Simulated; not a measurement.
Task: Name crystals whose computed values (the unnamed program at the PBEsol level (PAW)) fall in these windows: highest Γ mode, no LO–TO term (cm⁻¹) 200 to 270; B₀ by P(V) fit (GPa) 50 to 69.

Result: 

```tsv
crystal	highest Γ mode, no LO–TO term (cm⁻¹)	B₀ by P(V) fit (GPa)
Ga, α-Ga	236	59.8
GaSb, zinc blende	219	51.6
InAs, zinc blende	209	55.6
Sc, hcp (Mg type)	232	57.1
SnO, zinc blende	204	66.4
```
Others may fit too.

Typed or built starts, not in the databases checked: SnO, zinc blende. Not the usual ambient phase: SnO, zinc blende. Began spin-polarised and lost the moments: Sc, hcp (Mg type). Unstable at this level: SnO, zinc blende. All cells were relaxed under the symmetry of their starts (and spin orders); stability against distortions was not tested throughout. Scalar-relativistic: spin–orbit coupling is off unless named, which matters more the heavier the elements.

Potentials: the earlier of the program's two PAW sets. The files were generated under PBE; for other functionals the program regenerates the frozen cores, and for LDA and PBEsol the local potential too.
